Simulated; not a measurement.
Relaxed Mg$_{2}$Sn (antifluorite type, space group Fm-3m):

```yaml
crystal:
  lattice:
    - [0.00000, 3.40806, 3.40806]
    - [3.40806, 0.00000, 3.40806]
    - [3.40806, 3.40806, 0.00000]
  atoms:
    - { symbol: Sn, position: [0.00000, 0.00000, 0.00000] }
    - { symbol: Mg, position: [0.25000, 0.25000, 0.25000] }
    - { symbol: Mg, position: [0.75000, 0.75000, 0.75000] }
```

Scan: atom 1 (Sn, nearest neighbour Mg at 2.951 Å; its periodic images, 4.8 Å or more away, move with it) is displaced along Cartesian z, direction (0.000, 0.000, 1.000) in Cartesian axes, by s. The other atoms stay.

Level of theory: PBE (plane waves to 420 eV, PAW, scalar-relativistic). k mesh 10×10×10 (Γ-centred), Fermi-Dirac smearing 0.05 eV. E stands for the smeared free energy. With partly filled bands, energies and forces of such displacements shift with the k mesh and the smearing. At this level the bands of Mg2Sn touch or barely overlap; measurements give the solid a gap. Mg2Sn was relaxed with its symmetry unable to fall. The zero of ΔE is the undisplaced structure.

Problem. Predict the ΔE (eV/cell) at s (Å) = -0.300, -0.120, -0.060, 0.060, 0.120, 0.300.

Solution. 
```
s (Å)   ΔE (eV/cell)
------  ------------
-0.300         0.188
-0.120         0.030
-0.060         0.008
0.060          0.008
0.120          0.030
0.300          0.188
```

(A displaced cell: forces are minus the slopes of the energy, force constants its curvatures, and phonons follow from these.)
